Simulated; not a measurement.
Input:

Mn₂Ge:
```yaml
crystal:
  lattice:
    - [4.24454, 0.00000, 0.00000]
    - [-2.12227, 3.67588, 0.00000]
    - [0.00000, 0.00000, 5.27726]
  atoms:
    - { symbol: Mn, position: [0.00000, 0.00000, 0.50000] }
    - { symbol: Mn, position: [0.00000, 0.00000, 0.00000] }
    - { symbol: Mn, position: [0.66667, 0.33333, 0.25000] }
    - { symbol: Mn, position: [0.33333, 0.66667, 0.75000] }
    - { symbol: Ge, position: [0.66667, 0.33333, 0.75000] }
    - { symbol: Ge, position: [0.33333, 0.66667, 0.25000] }
```
The run is spin-polarised; directions of the spins, atom by atom: ↑ ↑ ↑ ↑ ↓ ↓.

This is the r²SCAN-relaxed structure.

Q: All from DFT-r²SCAN with PAW potentials, unless another level is named. Give the electronic character.

A: metallic (no gap).

Q: What about the density of states at the Fermi level?

A: 0.44 states/eV per atom (mean over ±0.08 eV).

Q: What about the formation energy from the elements (no fitted shifts)?

A: -0.12 eV/atom.

Space group P6_3/mmc. The workflow started from a Materials Project entry (that database holds measured and hypothetical structures alike); the Crystallography Open Database copy checked does not list it. Its standing as an ambient phase is unchecked. The cell was relaxed with r²SCAN under the symmetry of its start; its stability against distortions is not shown here. Spin order of the final state: ferromagnetic, chosen from 3 collinear starts compared on coarse meshes (ties went to the first, and starts can fall back to one state), not a proven ground state. The program gave a warning on the electronic state, which may not be the lowest. The references are the lowest solids computed at this level, not always the standard phases. The manganese reference at this level is a Cmcm phase, not α-Mn. Scalar-relativistic: spin–orbit coupling is off unless named, which matters more the heavier the elements.

Potentials: the later of the program's two PAW sets.
